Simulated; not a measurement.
An unnamed-code run. Input:

Unnamed-code input:
```yaml
crystal:
  lattice:
    - [1.6551995936, 0.9556299309, 8.5888863822]
    - [-1.6551995936, 0.9556299309, 8.5888863822]
    - [0.0, -1.9112598618, 8.5888863822]
  atoms:
    - { symbol: In, position: [0.0030624515, 0.0030624515, 0.0030624515] }
    - { symbol: Ga, position: [0.7871112313, 0.7871112313, 0.7871112313] }
    - { symbol: Zn, position: [0.2187488571, 0.2187488571, 0.2187488571] }
    - { symbol: O, position: [0.8634774109, 0.8634774109, 0.8634774109] }
    - { symbol: O, position: [0.1210371053, 0.1210371053, 0.1210371053] }
    - { symbol: O, position: [0.7113590158, 0.7113590158, 0.7113590158] }
    - { symbol: O, position: [0.2952039282, 0.2952039282, 0.2952039282] }
kpoints:
  mp_grid: { grid: [10, 10, 10] }
hamiltonian:
  xc: r2scan
  pseudopotentials: { kind: paw }
scf:
  occupations: { method: gaussian, width: 0.01 }
relax:
  f_tol: 0.01
  max_steps: 60
  cell: { stress_tol: 0.03 }
output: { eigenvalues: true }
```

Output (shortened):

```
Relaxation: its limit of steps is 60 (relax.max_steps)
basis.fft_grid_basis auto: the FFT boxes are laid along the combinations [[1, 0, -1], [0, 1, -1], [0, 0, 1]] of the cell's own vectors, 3.310, 3.310 and 8.799 …
Pseudopotentials: kind: paw
Pseudopotential: In, paw, valence charge 13
Pseudopotential: Ga, paw, valence charge 13
Pseudopotential: Zn, paw, valence charge 12
Pseudopotential: O, paw, valence charge 6
Functional definition: r2SCAN
Crystal: 7 atoms, lattice volume = 81.513 Å³
Basis set: ecut = 500 eV, 2029 PW (Γ), FFT grids on a1−a3, a2−a3, a3, exchange–correlation on 100×100×288 points (64 copies of the dense FFT grid, shifted against one another)
Bands: 38, of which v1, the nominal top of the filled ones, is band 31 counted from 1 (30 counted from 0)
Symmetry: 6 space group operations
Space group: R3m (ITA 160), of the structure as read, at distance tolerance 4.3e-5 Å
k-points: 116 of 1000 (time reversal used)
PAW frozen core: In, regenerated for the run's functional
PAW frozen core: Ga, regenerated for the run's functional
PAW frozen core: Zn, regenerated for the run's functional
PAW frozen core: O, regenerated for the run's functional
Initial wavefunctions: pseudopotential atomic-orbital guess
Eigensolver: davidson
Functional: x = r2scan, c = r2scan; τ floored in thin density (d = 2e-4 eV/Å³)
all-band conjugate gradients solve this SCF's bands
SCF 1 converged in 9 iterations: F = -15004.839941 eV  dr2 = 3.72e-8
relax step   1: F+E_penalty+E_count = -15004.83994053 eV  Δ(F+E_penalty+E_count) = +0.000e0 eV  max|allowed force component| = 1.002e-2 eV/Å  Δτ_max = 0.0000 Å  P = +0.002 GPa  Ω = 81.513 Å³  (9 SCF iters, dr2 threshold 1.00e-7 eV, accepted)
density extrapolation: transplant  |δρ|_rms = 7.714e-2 e/Å³  SAD shift = 6.554e-4 e/Å³
Crystal: 7 atoms, lattice volume = 81.515 Å³
Initial density: handed on by an earlier stage of this run
Initial wavefunctions: those handed on with the density
SCF 2 converged in 4 iterations: F = -15004.839943 eV  dr2 = 6.03e-9
relax step   2: F+E_penalty+E_count = -15004.83994349 eV  Δ(F+E_penalty+E_count) = -2.964e-6 eV  max|allowed force component| = 5.877e-3 eV/Å  Δτ_max = 0.0003 Å  P = -0.004 GPa  Ω = 81.515 Å³  energy of the carried Pulay correction = -1.099e-6 eV  (4 SCF …
Crystal: 7 atoms, lattice volume = 81.515 Å³
Initial wavefunctions: pseudopotential atomic-orbital guess (no wavefunctions were taken with the density)
SCF 3 converged in 6 iterations: F = -15004.839947 eV  dr2 = 6.60e-12
relax step   3: F+E_penalty+E_count = -15004.83994663 eV  Δ(F+E_penalty+E_count) = -3.136e-6 eV  max|allowed force component| = 5.902e-3 eV/Å  Δτ_max = 0.0000 Å  P = -0.004 GPa  Ω = 81.515 Å³  stress off target by 2.33e-2 GPa  SCF on the basis re-selected at …
SCF converged after 6 iterations
Free energy (F): -15004.839947 eV
Harris-Foulkes:  -15004.839947 eV  (|F-HF|=1.82e-12)
Internal energy: -15004.839947 eV  (E = F + TS)
E sigma→0 (E₀):  -15004.839947 eV
Fermi energy:    9.032837 eV
--- Per-component energies (eV) ---
  E_band       = -13.953919
  E_kinetic    = 1198.295194
  E_local      = -5843.022032  (includes V_loc(G=0)·N_el)
  E_nonlocal   = 1623.168267
  E_hartree    = 2468.716081
  E_xc         = -676.644661
  E_vxc        = -636.151148  (∫ρ·V_xc dr)
  E_paw        = -8701.216617  (= ΣΔE_a)
  E_vpaw       = -1333.162631  (= ΣTr[D̂ρ^β])
  E_aug_tail   = 0.004036  (compensation charges beyond the density's cutoff)
  E_vtau       = 39.482206  (kinetic-family band-sum trace: ∫τ·v_τ [+ j·A + Jᵃ·Aᵃ] dr)
  E_ewald      = -5074.142308
  E_core_change = 0.002094  (= ΣΔE_core)
  E_smearing   =  0.000000  (= −TS)
  E_closure    =  0.000000  (closes the sum)
  Σ components = -15004.839947   (vs F -15004.839947, Δ=0.00e0)
--- Forces (eV/Å), atoms counted from 1 ---
  atom   1  In     0.00000000     0.00000000    -0.00008984
  atom   2  Ga     0.00000000     0.00000000    -0.00591356
  atom   3  Zn     0.00000000     0.00000000     0.00209432
  atom   4  O      0.00000000     0.00000000     0.00136206
  atom   5  O      0.00000000     0.00000000    -0.00011662
  atom   6  O      0.00000000     0.00000000     0.00382925
  atom   7  O      0.00000000     0.00000000    -0.00124434
  max |Σ_I F_I| component: 7.87e-5 eV/Å
--- Stress (GPa, compression-positive) ---
        0.006169       0.000000       0.000000
        0.000000       0.006169       0.000000
        0.000000       0.000000      -0.023292
  P = ⅓ Tr σ = -0.0037 GPa (-0.037 kbar)
  The stress holds the Pulay correction. Without it, at fixed plane waves, as pw.x and ABINIT print it: P = -0.1080 GPa
  The stress includes an estimate of the error left by incomplete SCF convergence (largest component  0.0000 GPa …
--- Band table (eV; the first three rows and the last of 116) ---
  k-point 0: bands = ["-11.6711", "-10.7120", "-10.1068", "-9.6794", "-5.6862", "-5.6862", "-5.2361", "-5.2361", "-5.0200", "-5.0000", "-5.0000", "-4.6869", "-4.6267", "-4.6267", "2.9300", "2.9802", "2.9940", "2.9940", "4.1301", "4.1301", "4.4963", "5.5372", …
  k-point 1: bands = ["-11.6092", "-10.6586", "-10.0840", "-9.7223", "-5.6679", "-5.6625", "-5.2467", "-5.2367", "-5.0541", "-4.9677", "-4.9002", "-4.6831", "-4.6308", "-4.5907", "2.8712", "2.9737", "3.0325", "3.0365", "3.9543", "4.1247", "4.3517", "5.4002", …
  k-point 2: bands = ["-11.4419", "-10.5204", "-10.0345", "-9.8158", "-5.6062", "-5.5991", "-5.2728", "-5.2393", "-5.0376", "-4.8921", "-4.8127", "-4.6912", "-4.6289", "-4.4155", "2.5248", "2.9375", "3.1335", "3.1980", "3.5944", "4.1142", "4.1389", "4.9738", …
  k-point 115: bands = ["-11.6515", "-10.7850", "-10.0479", "-9.6778", "-5.6862", "-5.6862", "-5.2361", "-5.2361", "-5.0658", "-5.0000", "-5.0000", "-4.6494", "-4.6267", "-4.6267", "2.6114", "2.9942", "2.9942", "3.4363", "4.1334", "4.1334", "4.3268", …
  band table: 38 of 38 bands, residual norms ≤ 1.0e-3 eV
--- Relaxed structure (2 steps of the walk, 2 accepted, 1 SCFs on fresh bases) ---
  F+E_penalty+E_count = -15004.83994663 eV   max|allowed force component| = 5.902e-3 eV/Å   (the final SCF, on the basis selected at the relaxed cell)
to start a new deck from the relaxed geometry:
  cell:  # Å, volume = 81.5149 Å³
    - [1.6552314336134617, 0.9556483137678613, 8.58873378411331]
    - [-1.6552314336134617, 0.9556483137678613, 8.58873378411331]
    - [0.0, -1.9112966275357226, 8.58873378411331]
  atoms:
    - { symbol: In, position: [0.003072448471344135, 0.003072448471344135, 0.003072448471344135] }
    - { symbol: Ga, position: [0.7871084725816827, 0.7871084725816827, 0.7871084725816827] }
    - { symbol: Zn, position: [0.21874607276717728, 0.21874607276717728, 0.21874607276717728] }
    - { symbol: O, position: [0.863481206626674, 0.863481206626674, 0.863481206626674] }
    - { symbol: O, position: [0.12102615484802111, 0.12102615484802111, 0.12102615484802111] }
    - { symbol: O, position: [0.7113679504997155, 0.7113679504997155, 0.7113679504997155] }
    - { symbol: O, position: [0.29519769430538506, 0.29519769430538506, 0.29519769430538506] }
```

Cost: about 4 core-minutes (a rough figure) on shared cores.

Symmetry was held in the r²SCAN relaxation. Scalar-relativistic: spin–orbit coupling is off unless named, which matters more the heavier the elements.

Potentials: the later of the program's two PAW sets.

The unnamed code is a plane-wave DFT program.
